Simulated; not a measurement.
Starting cell, PbS (rock salt):

```xyz
4
Lattice="0.0000 5.8457 5.8457 2.9228 0.0000 2.9228 2.9228 2.9228 0.0000" Properties=species:S:1:pos:R:3 pbc="T T T"
Pb     0.0000     0.0000     0.0000
Pb     2.9228     5.8457     2.9228
S      2.9228     2.9228     2.9228
S      2.9228     5.8457     5.8457
```

The atoms are displaced by Q × the pattern below (from a DFPT mode at L = (0.5, 0.0, 0.0), largest move 1; Q in Å), at fixed cell. (q is in reciprocal vectors of the primitive cell; the cell shown is doubled to hold the pattern.)

```tsv
atom	x	y	z
S3	-0.577	0.577	0.577
S4	0.577	-0.577	-0.577
```

Atoms not listed stay in place.

Method: LDA (plane waves to 420 eV, PAW, scalar-relativistic). k mesh 7×14×14 (Γ-centred), Fermi-Dirac smearing 0.05 eV. The energy includes the smearing's −TS. Compression counts positive. PbS was relaxed with its symmetry unable to fall. Spin-orbit coupling is left out, though Pb is heavy. The relaxation of PbS began in Pnma and ended in this group. The zero of ΔE is the undisplaced structure.

```csv
Q (Å),P (GPa),ΔE (meV/cell)
-0.180,0.60,214.8
-0.150,0.42,149.5
-0.120,0.27,95.9
-0.090,0.15,…
-0.060,0.07,24.0
-0.030,0.02,6.0
0.000,0.00,0.0
0.030,0.02,6.0
0.060,0.07,24.0
0.090,0.15,…
0.120,0.27,95.9
0.150,0.42,149.5
0.180,0.60,214.8
```

Fill in the missing entries.


- -0.090, ΔE (meV/cell): 54.0
- 0.090, ΔE (meV/cell): 54.0

(A displaced cell: forces are minus the slopes of the energy, force constants its curvatures, and phonons follow from these.)
